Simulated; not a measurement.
PrSn3:
```xyz
4
Lattice="4.7476 0.0000 0.0000 0.0000 4.7476 0.0000 0.0000 0.0000 4.7476" Properties=species:S:1:pos:R:3 pbc="T T T"
Pr     0.0000     0.0000     0.0000
Sn     2.3738     0.0000     2.3738
Sn     0.0000     2.3738     2.3738
Sn     2.3738     2.3738     0.0000
```
The run started spin-polarised and ended ferromagnetic, with a final moment of 2.44 μB per cell.

Relaxed with r²SCAN. Special points in fractions of this cell's reciprocal vectors: Γ (0.000, 0.000, 0.000); X (0.000, 0.500, 0.000); M (0.500, 0.500, 0.000); R (0.500, 0.500, 0.500).

**Question.** List the band energies nearest the Fermi level at these points for the unnamed program at the r²SCAN level (PAW).

**Answer.** In eV from the Fermi level; about four levels below and three above (degenerate sets whole), none deeper than 8.9 eV; points with the same levels are listed once.

```json
[
 {"k": "Γ ↑", "below": "-2.93 -2.93 -2.93 -0.51 -0.51 -0.51", "above": "1.63 1.63 1.63"},
 {"k": "X ↑", "below": "-2.05 -0.76 -0.55 -0.08", "above": "0.15 0.55 0.58"},
 {"k": "M ↑", "below": "-0.51 -0.37 -0.22 -0.19", "above": "0.73 1.28 1.67"},
 {"k": "R ↑", "below": "-3.17 -3.17 -3.17 -0.26 -0.26 -0.26", "above": "1.63 1.63 1.63"},
 {"k": "Γ ↓", "below": "-5.40 -5.40 -2.91 -2.91 -2.91", "above": "1.27 1.27 1.27"},
 {"k": "X ↓", "below": "-2.80 -2.80 -1.88 -0.12 -0.10", "above": "0.77 0.89 2.43"},
 {"k": "M ↓", "below": "-1.45 -1.45 -0.69 -0.25", "above": "0.70 0.74 2.50"},
 {"k": "R ↓", "below": "-5.09 -3.08 -3.08 -3.08", "above": "2.51 2.51 2.51"}
]
```

Space group Pm-3m (Cu3Au type). The workflow started from a Materials Project entry (that database holds measured and hypothetical structures alike); the Crystallography Open Database files this formula in space group No. 221, but the cells were not matched. Whether it is the stable phase at ambient conditions was not checked. The cell was relaxed with r²SCAN under the symmetry of its start; whether a distortion lowers the energy is not shown. The final state is ferromagnetic, the only order run, not a proven ground state. The cell computed holds one magnetic atom, so no antiferromagnetic order was within reach. Caveat: open 4f shells can settle in a state that is not the lowest. The bands have less than the full cubic symmetry of the lattice: levels that Pm-3m would keep in pairs along Γ–X are split, so the listed energies are those of a broken-symmetry state. Other orbital occupations within this spin state were not tried. No Hubbard U is applied. Spin–orbit coupling is left out wherever it is not named.

Potentials: the later of the program's two PAW sets.
